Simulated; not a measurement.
Question: Each is relaxed and computed with PBEsol in a plane-wave PAW code. Which is the only metal?
A. SiC3, P-4m2 (C on 1a, C on 2g, Si on 1c)
B. AlN, rock salt
C. MgS, rock salt
D. CoC, rock salt

Answer: D, CoC, rock salt. CoC: metal; SiC3: gap 1.15 eV (indirect); AlN: gap 4.55 eV (indirect); MgS: gap 2.73 eV (indirect). Typed or built starts, not in the databases checked: CoC, rock salt; SiC3, P-4m2 (C on 1a, C on 2g, Si on 1c). Not the usual ambient phase: AlN, rock salt. Began spin-polarised and lost the moments: CoC, rock salt. All cells were relaxed under the symmetry of their starts (and spin orders); stability against distortions was not tested throughout.

Potentials: the earlier of the program's two PAW sets. The files were generated under PBE; for other functionals the program regenerates the frozen cores, and for LDA and PBEsol the local potential too.
